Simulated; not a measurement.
# HfScTaN₃, first-principles data

HfScTaN$_{3}$:
```xyz
6
Lattice="3.1421 0.0000 0.0000 -1.5711 2.7212 0.0000 0.0000 0.0000 7.6683" Properties=species:S:1:pos:R:3 pbc="T T T"
Hf     0.0000     0.0000     7.6400
Sc     0.0000     1.8141     2.5912
Ta     1.5711     0.9071     5.1157
N      1.5711     0.9071     1.2621
N      0.0000     0.0000     3.8758
N      0.0000     1.8141     6.3541
```

Space group P3m1 (No. 156); conventional cell a = b = 3.142 Å, c = 7.668 Å, α = β = 90.00°, γ = 120.00°.

Method: PBEsol in a plane-wave PAW code. The cell and atoms are relaxed at this level. Other levels are named where they apply.

Cell and energy:

```yaml
volume_per_atom: 10.93 Å³
density: 11.31 g/cm³
Formation energy from the elements (no fitted shifts): -1.74 eV/atom
```

Electronic structure:

```yaml
electronic_character: metallic (no gap)
Density of states at the Fermi level: 0.28 states/eV per atom (mean over ±0.08 eV)
```

Mechanics:

```yaml
Bulk modulus (Birch–Murnaghan fit): 279 GPa
Pressure derivative B′: 4.3
```

The start of the workflow was typed in or built on a structure type; neither database checked (COD, Materials Project) lists it. Its standing as an ambient phase is unchecked. Symmetry was held in the PBEsol relaxation; whether a distortion lowers the energy is not shown. The run is not spin-polarised. With an odd number of electrons in the cell and no spin polarisation, the count alone makes it a metal. The references are the lowest solids computed at this level, not always the standard phases (solids in place of the gases). Scalar-relativistic: spin–orbit coupling is off unless named, which matters more the heavier the elements.

Potentials: the earlier of the program's two PAW sets. The files were generated under PBE; for other functionals the program regenerates the frozen cores, and for LDA and PBEsol the local potential too.
